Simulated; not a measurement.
Here is the system:

Si:
```xyz
8
Lattice="-3.3016 3.3016 3.3016 3.3016 -3.3016 3.3016 3.3016 3.3016 -3.3016" Properties=species:S:1:pos:R:3 pbc="T T T"
Si     0.6745     0.6745     0.6745
Si    -0.6745     2.6271     0.6745
Si     0.6745    -0.6745     2.6271
Si     2.6271     0.6745    -0.6745
Si     2.6271     2.6271     2.6271
Si     0.6745     3.9762    -0.6745
Si    -0.6745     0.6745     3.9762
Si     3.9762    -0.6745     0.6745
```

This is the PBEsol-relaxed structure.

**Question.** All from PBEsol (plane waves, PAW), unless another level is named. Predict the electronic character.

**Answer.** metallic (no gap).

**Question.** Predict the density of states at the Fermi level.

**Answer.** 0.09 states/eV per atom (mean over ±0.08 eV).

Space group Ia-3. The workflow started from an entry of the Crystallography Open Database (COD), which files this formula under 3 space groups. It is not the phase usual at ambient conditions (space group No. 227). The PBEsol relaxation kept the symmetry of its start; of distortions, only those at the zone centre were tested.

Potentials: the later of the program's two PAW sets.
